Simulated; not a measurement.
C in space group P6_3/mmc (No. 194; C on 6h) at seven volumes, the unnamed program at the PBEsol level (PAW), shape and atoms relaxed at each. One row is withheld.

```
V (Å³/atom)  P (GPa)  gap on the k-mesh (eV)
-----------  -------  ----------------------
6.511          36.34                    2.13
6.725          22.53                    2.26
6.940              ?                       ?
7.155           0.00                    2.24
7.369          -9.14                    2.22
7.584         -17.11                    2.20
7.798         -24.04                    2.18
```

Fit the shown pressures and predict the withheld one.

P = (3/2)B₀(x^(7/2) − x^(5/2))[1 + (3/4)(B′ − 4)(x − 1)] with x = (V₀/V)^(2/3). Least squares on the six rows gives V₀ = 7.155 Å³/atom, B₀ = 326 GPa, B′ = 3.58. At V = 6.940, x = 1.0205 and P = 10.50 GPa. The run itself gave 10.49 GPa.

Do the same for the gap.

A parabola in y = ln(V/V₀) gives E_g = 2.25 + (-0.1)y + (-11)y² eV; at y = -0.0305 that is 2.24 eV. The run gave 2.27 eV.

The start of the workflow was typed in or built on a structure type. It is a hypothetical carbon framework of fourfold-bonded atoms in three-membered rings, neither graphite nor lonsdaleite, which share this space group. The cell was relaxed with PBEsol under the symmetry of its start; phonons on a q-mesh show no instability.

Potentials: the earlier of the program's two PAW sets. The files were generated under PBE; for other functionals the program regenerates the frozen cores, and for LDA and PBEsol the local potential too.
